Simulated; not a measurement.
hypothetical GaAs (rock salt)

```
CELL_PARAMETERS angstrom
      0.00000     2.66483     2.66483
      2.66483     0.00000     2.66483
      2.66483     2.66483     0.00000
ATOMIC_POSITIONS crystal
  As 0.00000 0.00000 0.00000
  Ga 0.50000 0.50000 0.50000
```

E(V) scan at fixed shape, V₀ the volume above. Symmetry pins the atoms to their sites.

Calculation: r2SCAN (plane waves to 500 eV, PAW, scalar-relativistic). k mesh 16×16×16 (Γ-centred), Fermi-Dirac smearing 0.05 eV. E stands for the smeared free energy. Stress and pressure are positive under compression. GaAs was placed on the rocksalt prototype; in this space group it isn't among the measured cells at hand, so it is a hypothetical phase, unless it forms under other conditions; the measured ambient cells at hand have space group No. 216. GaAs was relaxed with its symmetry unable to fall. The zero of ΔE is the relaxed starting cell. The last digit holds for this mesh only.

```csv
V (Å³/atom),ΔE (meV/atom)
17.788,19.6
17.978,13.3
18.167,8.4
18.356,4.6
18.545,2.0
18.735,0.5
18.924,0.0
19.113,0.5
19.302,1.9
19.492,4.2
19.681,withheld
19.870,11.1
20.059,15.7
```

Task: Fit a third-order Birch-Murnaghan form (E₀, V₀, B₀, B₀′ free) to the given rows and predict ΔE at V = 19.681.

Result: Least squares on the 12 given rows: ΔE = E₀ + (9V₀B₀/16)·y²·[2 + (B₀′ − 4)y], y = (V₀/V)^(2/3) − 1, with V₀ = 18.922 Å³/atom, B₀ = 82.15 GPa (160.2 GPa = 1 eV/Å³; the term in eV is multiplied by 1000), B₀′ = 4.69, E₀ = 0.01 meV/atom; root-mean-square residual 0.02 meV/atom. At 19.681 the fit gives 7.3 meV/atom; the calculation gives 7.2 meV/atom, so the interpolation is off by 0.1 (+1.4 %). For the pressure the fit gives -2.9 GPa against the computed -2.9 GPa.

(A scan under strain: stresses follow from slopes of the energy per volume, elastic moduli from its curvatures.)
